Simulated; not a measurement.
**Relaxation of CrB-type ThTe, step by step**

Level of theory: DFT, PBEsol, scalar-relativistic, no spin polarisation; plane waves to 420 eV with PAW datasets, 4×4×4 k-mesh, Gaussian smearing of 0.05 eV; PAW files: the program's generated set soft_2.

This is a trial structure; measured cells of the compound in the Crystallography Open Database are in space group Pm-3m.

```yaml
crystal:
  lattice:
    - [2.3260283925, -6.1466132056, 0.0]
    - [2.3260283925, 6.1466132056, 0.0]
    - [0.0, 0.0, 4.5839519984]
  atoms:
    - { symbol: Th, position: [0.85475, 0.14525, 0.25] }
    - { symbol: Th, position: [0.14525, 0.85475, 0.75] }
    - { symbol: Te, position: [0.564, 0.436, 0.25] }
    - { symbol: Te, position: [0.436, 0.564, 0.75] }
basis:
  ecutwfc: 420
  ecutrho_ratio: 4
kpoints:
  mp_grid: { grid: [4, 4, 4] }
hamiltonian:
  xc: pbesol
scf:
  occupations: { method: gaussian, width: 0.05 }
output:
  forces: true
  stress: true
  eigenvalues: true
relax:
  f_tol: 0.04
  max_steps: 40
  cell: { stress_tol: 0.4, fix: [volume] }
```

Launched as:
```sh
dft run input.yaml --threads 4 --pin off --max-ram 4096MiB --backend cpu --events-out ev --progress --plain --runs-dir out
```

Positions (Å) and forces (eV/Å) at the first step:

```xyz
4
Lattice="2.326 -6.147 0.000 2.326 6.147 0.000 0.000 0.000 4.584" Properties=species:S:1:pos:R:3:forces:R:3 pbc="T T T"
Th    2.326   -4.361    1.146    0.000   -0.110    0.000
Th    2.326    4.361    3.438    0.000    0.110    0.000
Te    2.326   -0.787    1.146    0.000   -3.818    0.000
Te    2.326    0.787    3.438    0.000    3.818    0.000
```

Q: Where does the relaxation end?

A: After 9 further evaluations the energy is 646.7 meV/atom lower and the largest force component 0.033 eV/Å; space group Cmcm. The volume was held, and the pressure there is -3.1 GPa, so this isn't the equilibrium cell, whose volume is 28.7 against 32.8 Å³/atom here.
```xyz
4
Lattice="2.092 -6.905 0.000 2.092 6.905 0.000 0.000 0.000 4.538" Properties=species:S:1:pos:R:3 pbc="T T T"
Th    2.092   -4.709    1.134
Th    2.092    4.709    3.403
Te    2.092   -1.515    1.134
Te    2.092    1.515    3.403
```

The course:

```
step  E − E(end) (meV/atom)  largest force component (eV/Å)  P (GPa)  a (Å)  b (Å)  c (Å)  accepted
   1                 646.72                           3.818    -4.61  6.572  6.572  4.584       yes
   2                 294.99                           2.313    -7.07  6.560  6.560  4.668       yes
   3                  88.28                           0.948    -7.60  6.652  6.652  4.714       yes
   4                  20.75                           0.407    -6.45  6.917  6.917  4.680       yes
   5                   9.34                           0.086    -5.31  6.946  6.946  4.658       yes
   6                   6.89                           0.084    -5.00  6.992  6.992  4.629       yes
   7                   1.49                           0.057    -2.99  7.217  7.217  4.499       yes
   8                   1.56                           0.034    -2.94  7.253  7.253  4.557        no
   9                   0.95                           0.033    -3.18  7.215  7.215  4.538       yes
  10                   0.00                           0.033    -3.11  7.215  7.215  4.538       yes
```

Late in the path the plane-wave basis is renewed for the changed cell, which shifts energy and pressure at the same geometry (Pulay error), so rows before the renewal hold an offset.

Step 2 in full:

```xyz
4
Lattice="2.282 -6.151 0.000 2.282 6.151 0.000 0.000 0.000 4.668" Properties=species:S:1:pos:R:3:forces:R:3 pbc="T T T"
Th    2.282   -4.382    1.167    0.000   -0.018    0.000
Th    2.282    4.382    3.501    0.000    0.018    0.000
Te    2.282   -0.978    1.167    0.000   -2.313    0.000
Te    2.282    0.978    3.501    0.000    2.313    0.000
```

It ran for 19 s on 4 threads of Arm Neoverse V2 (shared host), peak memory 0.54 GiB.

For elements this heavy, spin–orbit coupling would shift levels and gaps; it isn't included here. The k-mesh is coarse, so small energy differences aren't converged.
